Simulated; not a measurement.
Data:

YB$_{2}$ in space group P6/mmm (No. 191; Y on 1a, B on 2d), a = 3.297 Å, b = 3.297 Å, c = 3.856 Å, α = 90.00°, β = 90.00°, γ = 120.00°.

This is the PBE-relaxed structure.

Task: All from the unnamed program at the PBE level (PAW), unless another level is named. Estimate the electronic character.

Result: metallic (no gap).

Task: Predict the formation energy from the elements (no fitted shifts).

Result: -0.58 eV/atom.

Task: Give the density of states at the Fermi level.

Result: 0.32 states/eV per atom (mean over ±0.08 eV).

The workflow started from a Materials Project entry (that database holds measured and hypothetical structures alike); the Crystallography Open Database files this formula in space group No. 191, but the cells were not matched. Whether it is the stable phase at ambient conditions was not checked. The cell was relaxed with PBE under the symmetry of its start; whether a distortion lowers the energy is not shown. No spin polarisation was allowed. The references are the lowest solids computed at this level, not always the standard phases. Scalar-relativistic: spin–orbit coupling is off unless named, which matters more the heavier the elements.

Potentials: the later of the program's two PAW sets.
